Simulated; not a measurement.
HfSiO$_{4}$ in space group I4_1/amd (No. 141; Hf on 4a, Si on 4b, O on 16h) at seven volumes, plane-wave PAW HSE06, shape and atoms relaxed at each. One row is withheld.

```json
[
 {"V (Å³/atom)": "9.816", "P (GPa)": "?", "gap on the k-mesh (eV)": "?"},
 {"V (Å³/atom)": "10.140", "P (GPa)": "16.66", "gap on the k-mesh (eV)": "7.61"},
 {"V (Å³/atom)": "10.463", "P (GPa)": "7.63", "gap on the k-mesh (eV)": "7.43"},
 {"V (Å³/atom)": "10.787", "P (GPa)": "0.01", "gap on the k-mesh (eV)": "7.25"},
 {"V (Å³/atom)": "11.110", "P (GPa)": "-6.32", "gap on the k-mesh (eV)": "7.08"},
 {"V (Å³/atom)": "11.434", "P (GPa)": "-11.52", "gap on the k-mesh (eV)": "6.92"},
 {"V (Å³/atom)": "11.758", "P (GPa)": "-15.66", "gap on the k-mesh (eV)": "6.76"}
]
```

Q: Fit the shown pressures and predict the withheld one.

A: Third-order Birch–Murnaghan: P = (3/2)B₀(x^(7/2) − x^(5/2))[1 + (3/4)(B′ − 4)(x − 1)] with x = (V₀/V)^(2/3). Least squares on the six rows gives V₀ = 10.786 Å³/atom, B₀ = 229.3 GPa, B′ = 5.34. At V = 9.816, x = 1.0648 and P = 27.79 GPa. The run itself gave 27.33 GPa.

Q: Do the same for the gap.

A: A parabola in y = ln(V/V₀) gives E_g = 7.25 + (-5.8)y + (1)y² eV; at y = -0.0942 that is 7.80 eV. The run gave 7.77 eV.

The HSE06 relaxation kept the symmetry of its start. The run is not spin-polarised. Scalar-relativistic: spin–orbit coupling is off unless named, which matters more the heavier the elements.

Potentials: the later of the program's two PAW sets.
